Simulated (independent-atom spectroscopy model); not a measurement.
**X-ray reflectivity of AlN / Nb₂O₅ / InP**

Model calculation of the specular X-ray reflectivity by Parratt recursion with Névot-Croce roughness and Henke factors; no beam divergence or background; θ is the grazing angle of incidence, not 2θ. Photon energy 10000 eV; layers from the top.

| layer | density (g/cm³) | thickness (nm) | roughness of its top (nm) |
| --- | --- | --- | --- |
| AlN | 3.11 | 7.6 | 0.36 |
| Nb₂O₅ | 4.28 | 2.64 | 0.88 |
| InP | 4.81 | substrate | 0.52 |

(θ (°), log₁₀ R): (0.100, -0.01), (0.150, -0.01), (0.200, -0.03), (0.250, -0.79), (0.300, -2.44), (0.350, -2.19), (0.400, -2.16), (0.450, -2.30), (0.500, -2.53), (0.550, -2.81), (0.600, -3.10), (0.650, -3.33), (0.700, -3.47), (0.750, -3.58), (0.800, -3.70), (0.850, -3.81), (0.900, -3.91), (0.950, -3.97), (1.000, -4.03), (1.050, -4.12), (1.100, -4.26), (1.150, -4.45), (1.200, -4.63), (1.250, -4.73), (1.300, -4.75), (1.350, -4.75), (1.400, -4.79), (1.450, -4.88), (1.500, -5.02), (1.550, -5.18), (1.600, -5.30), (1.650, -5.35), (1.700, -5.37), (1.750, -5.42), (1.800, -5.50), (1.850, -5.61), (1.900, -5.73), (1.950, -5.83), (2.000, -5.88), (2.050, -5.93)

The reflectivity stays below one half from 0.25° on. Away from its ends the grid shows 1 minimum deeper than 0.02 in log₁₀ R, and log₁₀ R is -5.9 at 2.05°.
